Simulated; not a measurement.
An input:

Input:
```yaml
crystal:
  lattice:
    - [4.5715683452, 0.0, 0.0]
    - [0.0, 4.571390513, 0.0]
    - [-0.0166836841, 0.0, 6.4817116901]
  atoms:
    - { symbol: Bi, position: [0.7503272244, 0.75, 0.7666189359] }
    - { symbol: Bi, position: [0.2496727756, 0.25, 0.2333810641] }
    - { symbol: Bi, position: [0.7497937112, 0.75, 0.2666847436] }
    - { symbol: Bi, position: [0.2502062888, 0.25, 0.7333152564] }
kpoints:
  mp_grid: { grid: [9, 9, 7] }
hamiltonian:
  xc: r2scan
  dispersion: d4
  pseudopotentials: { kind: paw }
scf:
  occupations: { method: gaussian, width: 0.1 }
relax:
  f_tol: 0.01
  max_steps: 60
  cell: { stress_tol: 0.008 }
output: { eigenvalues: true }
```

**Question.** How many symmetry operations and irreducible k-points will the run report?

**Answer.** 4 operations, 160 of 567 k-points.

**Question.** With a cutoff of 500 eV, how many plane waves at Γ?

**Answer.** 3467, counted in the relaxed cell.

It took about 6 core-minutes (a rough figure) on shared server cores.

Space group P4/nmm. The workflow started from a Materials Project entry (that database holds measured and hypothetical structures alike); the Crystallography Open Database copy checked does not list it. It is not the phase usual at ambient conditions (space group No. 166). Symmetry was held in the r²SCAN+D4 relaxation; whether a distortion lowers the energy is not shown. The pairwise dispersion correction was not fitted to metals. Point labels and valley counts follow the cell and symmetry of the run, lower than the named group. Spin–orbit coupling is left out wherever it is not named.

Potentials: the later of the program's two PAW sets.

The program is a plane-wave DFT code.
